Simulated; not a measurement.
# Energy ranking of Te₃Pb structures

Theory: DFT PBE, scalar-relativistic, plane waves, PAW. All cells share a 420 eV cutoff and Γ-centred k meshes spaced at most about 0.3 Å⁻¹ (about 0.25 or finer for metals, 2π included). No spin polarisation.

Energies over the elements count from the elements' standard structures at the same level, with no fitted energy shifts.

Temperature and zero-point effects are left out. Larger cells and other orderings weren't all tried, so the list isn't exhaustive. Spin–orbit coupling, which can matter for Pb and Te, is left out. The reference form of Te is held partly by dispersion forces, which this level lacks.

Invented guesses were relaxed alike, and ends that match in structure were merged. ΔE counts from the first row. Coordination counts Te atoms around Pb (those within 1.25 times the shortest such distance or 1.15 times the sum of covalent radii, 1.27 where that leaves under three; a plus sign parts nearer from farther groups; the shortest distance is added where it exceeds 1.18 times the sum of covalent radii). The ends were matched against large subsets of the Crystallography Open Database and the Materials Project, so a missing match doesn't prove that a structure is unreported.

```json
{"#": "1", "reached from": "Zn3Cu type (P6_3/mmc)", "type and space group": "Ni3Sn (D0_19), P6_3/mmc (No. 194)", "atoms": "8", "Å³/atom": "30.8", "coordination": "Pb 12 from 3.4 Å", "ΔE (meV/atom)": "0", "gap on mesh (eV)": "0.00", "in databases": "no match"}
{"#": "2", "reached from": "Li3N type (P6/mmm)", "type and space group": "Li3N, P6/mmm (No. 191)", "atoms": "4", "Å³/atom": "42.0", "coordination": "Pb 2+6", "ΔE (meV/atom)": "288", "gap on mesh (eV)": "0.00", "in databases": "no match"}
{"#": "3", "reached from": "anti-ReO3 type (Pm-3m)", "type and space group": "anti-ReO3, Pm-3m (No. 221)", "atoms": "4", "Å³/atom": "53.7", "coordination": "Pb 6", "ΔE (meV/atom)": "546", "gap on mesh (eV)": "0.00", "in databases": "no match"}
```

The lowest: Space group P6_3/mmc (No. 194), hexagonal, a = 6.877 Å, c = 6.010 Å. Te has 2 Te at 3.26 Å, 4 Pb at 3.44–3.54 Å and 6 Te at 3.62–3.66 Å; Pb has 12 Te at 3.44–3.54 Å. Its energy over the elements is +0.13 eV/atom. It can't be a ground state, since the elements alone are lower. An observed structure of this formula, if there is one, may be missing.

```cif
data_structure
_symmetry_space_group_name_H-M 'P6_3/mmc'
_symmetry_Int_Tables_number 194
_cell_length_a 6.8766
_cell_length_b 6.8766
_cell_length_c 6.0096
_cell_angle_alpha 90.000
_cell_angle_beta 90.000
_cell_angle_gamma 120.000
_cell_volume 246.11
loop_
_atom_site_label
_atom_site_type_symbol
_atom_site_symmetry_multiplicity
_atom_site_Wyckoff_symbol
_atom_site_fract_x
_atom_site_fract_y
_atom_site_fract_z
_atom_site_occupancy
Te1 Te 6 h 0.17547 0.35094 0.25000 1
Pb1 Pb 2 d 0.33333 0.66667 0.75000 1
```

The second: Space group P6/mmm (No. 191), hexagonal, a = 5.690 Å, c = 5.985 Å. Around Te on a site of symmetry 6/mmm lie 2 Pb at 2.99 Å; Te on a site of symmetry -6m2 has 3 Te at 3.28 Å and 3 Pb at 3.28 Å; Pb is surrounded by 2 Te at 2.99 Å and 6 Te at 3.28 Å. Counting Te atoms around Pb, the first has Pb 12 from 3.4 Å and the second has Pb 2+6. Cells relaxed within their symmetry can be saddle points.

```yaml
crystal:
  lattice:
    - [5.68973, 0.00000, 0.00000]
    - [-2.84487, 4.92745, 0.00000]
    - [0.00000, 0.00000, 5.98526]
  atoms:
    - { symbol: Te, position: [0.00000, 0.00000, 0.50000] }
    - { symbol: Te, position: [0.33333, 0.66667, 0.00000] }
    - { symbol: Te, position: [0.66667, 0.33333, 0.00000] }
    - { symbol: Pb, position: [0.00000, 0.00000, 0.00000] }
```

Some types were kept out of the candidates beforehand, so the set may lack a known form.
